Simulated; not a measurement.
AlN (rock salt, space group No. 225), plane-wave PAW PBE. The conduction-band minimum lies at X, with 3 equivalent valleys. Second derivatives d²E/dk² of the lowest band at one valley (eV·Å²), along Cartesian directions:

```csv
direction,d²E/dk²
[100],13.22
[010],22.98
[001],22.98
[110],18.10
[101],18.10
[011],22.94
```

Find the principal effective masses, the density-of-states mass and the conductivity mass.

Off-diagonal terms follow from H_xy = H[110] − (H_xx + H_yy)/2, and m*/mₑ = 7.620 eV·Å² over each eigenvalue: 0.33, 0.33, 0.58. One valley's DOS mass (m₁m₂m₃)^(1/3) = 0.40, conductivity mass 3/(Σ 1/mᵢ) = 0.39 mₑ.

What effective density of states Nc follows at 300 K for parabolic valleys?

Nc = 2.509e19 × 3 × (0.40)^(3/2) ≈ 1.9e19 cm⁻³.

Space group Fm-3m (rock salt). This is a known high-pressure phase of the composition, computed here at zero pressure and temperature. The PBE relaxation kept the symmetry of its start; its stability against distortions is not shown here.

Potentials: the earlier of the program's two PAW sets.

Edges and masses are those of Kohn–Sham bands, whose gap is no quasiparticle gap.
